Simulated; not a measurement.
TiPbO$_{3}$ (cubic perovskite, Pm-3m) at seven volumes, plane-wave PAW PBEsol, scaled uniformly. One row is withheld.

```tsv
V (Å³/atom)	P (GPa)
10.957	?
11.318	13.53
11.679	6.21
12.041	0.00
12.402	-5.28
12.763	-9.75
13.124	-13.54
```

Fit the shown pressures and predict the withheld one.

P = (3/2)B₀(x^(7/2) − x^(5/2))[1 + (3/4)(B′ − 4)(x − 1)] with x = (V₀/V)^(2/3). Least squares on the six rows gives V₀ = 12.040 Å³/atom, B₀ = 190 GPa, B′ = 4.47. At V = 10.957, x = 1.0649 and P = 22.12 GPa. The run itself gave 22.15 GPa.

This is a known high-temperature phase of the composition, computed here at zero pressure and temperature. Symmetry was held in the PBEsol relaxation; whether a distortion lowers the energy is not shown. The run is not spin-polarised. Scalar-relativistic: spin–orbit coupling is off unless named, which matters more the heavier the elements.

Potentials: the later of the program's two PAW sets.
